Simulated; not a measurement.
Relaxed-ion elastic tensor of CeO₂ (fluorite, Fm-3m) in GPa (Voigt order), PBE in a plane-wave PAW code; density 7.01 g/cm³, 13.60 Å³ per atom.

```
      1     2     3     4     5     6
-  ----  ----  ----  ----  ----  ----
1   333  94.7  94.7   0.0   0.0   0.0
2  94.7   333  94.7   0.0   0.0   0.0
3  94.7  94.7   333   0.0   0.0   0.0
4   0.0   0.0   0.0  48.7   0.0   0.0
5   0.0   0.0   0.0   0.0  48.7   0.0
6   0.0   0.0   0.0   0.0   0.0  48.7
```

Task: Is the crystal mechanically stable?

Result: Yes: the smallest eigenvalue of C is 48.7 GPa.

Task: Work out the Voigt, Reuss and Hill averages.

Result: K_V = 174, K_R = 174, K_H = 174; G_V = 76.8, G_R = 63.8, G_H = 70.3 GPa.

Task: Give Young's modulus, Poisson's ratio, Pugh's ratio and the universal anisotropy index.

Result: E = 9KG/(3K + G) = 186 GPa; ν = 0.32; K/G = 2.48 (ductile by the Pugh limit of 1.75); A_U = 5G_V/G_R + K_V/K_R − 6 = 1.02.

Task: Estimate the sound speeds and the Debye temperature.

Result: v_l = √((K + 4G/3)/ρ) = 6180 m/s, v_t = √(G/ρ) = 3170 m/s, mean 3550 m/s; Θ = (h/k)(3n/4πV)^(1/3) v_m = 442 K.

Task: Give the Zener ratio and Young's modulus along [100], [110] and [111].

Result: A = 2C44/(C11 − C12) = 0.41; 1/E = S11 − 2(S11 − S12 − S44/2)Γ with Γ = 0, 1/4, 1/3 gives 291, 154, 134 GPa.

Task: Solve the Christoffel equation for the three sound speeds along [100], [110], [111].

Result: Eigenvalues of C_ijkl n_j n_l equal ρv². In km/s, slowest first: [100] 2.64, 2.64, 6.89; [110] 2.64, 4.12, 6.12; [111] 3.69, 3.69, 5.84.

The cell was relaxed with PBE under the symmetry of its start; phonons on a q-mesh show no instability. The workflow began spin-polarised and lost its moments. The 4f shell is in the valence. No Hubbard U is applied. Spin–orbit coupling is left out wherever it is not named.

Potentials: the later of the program's two PAW sets.
